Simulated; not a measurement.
ZrO2:
```cif
data_O4Zr2
_chemical_formula_sum 'Zr2 O4'
_space_group_name_H-M_alt 'P42/nmc :1'
_space_group_IT_number 137
_space_group_name_Hall 'P 4n 2n -1n'
_cell_length_a 3.58448
_cell_length_b 3.58448
_cell_length_c 5.17724
_cell_angle_alpha 90.000
_cell_angle_beta 90.000
_cell_angle_gamma 90.000
loop_
_space_group_symop_operation_xyz
  'x, y, z'
  '-y+1/2, x+1/2, z+1/2'
  '-x, -y, z'
  'y+1/2, -x+1/2, z+1/2'
  'x+1/2, -y+1/2, -z+1/2'
  '-y, -x, -z'
  '-x+1/2, y+1/2, -z+1/2'
  'y, x, -z'
  '-x+1/2, -y+1/2, -z+1/2'
  'y, -x, -z'
  'x+1/2, y+1/2, -z+1/2'
  '-y, x, -z'
  '-x, y, z'
  'y+1/2, x+1/2, z+1/2'
  'x, -y, z'
  '-y+1/2, -x+1/2, z+1/2'
loop_
_atom_site_label
_atom_site_type_symbol
_atom_site_symmetry_multiplicity
_atom_site_Wyckoff_symbol
_atom_site_fract_x
_atom_site_fract_y
_atom_site_fract_z
_atom_site_occupancy
Zr1 Zr 2 a 0.00000 0.00000 0.00000 1
O1 O 4 d 0.00000 0.50000 0.20147 1
```

Relaxed at zero pressure with DFT-PBEsol with PAW potentials.

The volume is lowered by 3 % and shape and atoms relax at that volume. What pressure results, and how do the axes share the change?

6.1 GPa; a -0.8 %, b -0.8 %, c -1.4 %; the energy rises by 6 meV/atom.

The gap sampled on the k-mesh is 4.01 eV before. And after?

3.99 eV.

Give the new structure.


Space group P4₂/nmc, origin choice 1 (No. 137); a = 3.5557 Å, b = 3.5557 Å, c = 5.1035 Å, α = 90.00°, β = 90.00°, γ = 90.00°

```json
[
 {"atom": "Zr", "site": "2a", "symmetry": "-4m2", "x": "0.0000", "y": "0.0000", "z": "0.0000"},
 {"atom": "O", "site": "4d", "symmetry": "2mm.", "x": "0.0000", "y": "0.5000", "z": "0.2087"}
]
```

The phase is kept; no other phase was compared at this pressure.

Space group P4_2/nmc. This is a known high-temperature phase of the composition, computed here at zero pressure and temperature. Symmetry was held in the PBEsol relaxation; its stability against distortions is not shown here. No spin polarisation was allowed. Spin–orbit coupling is left out wherever it is not named.

Potentials: the later of the program's two PAW sets.
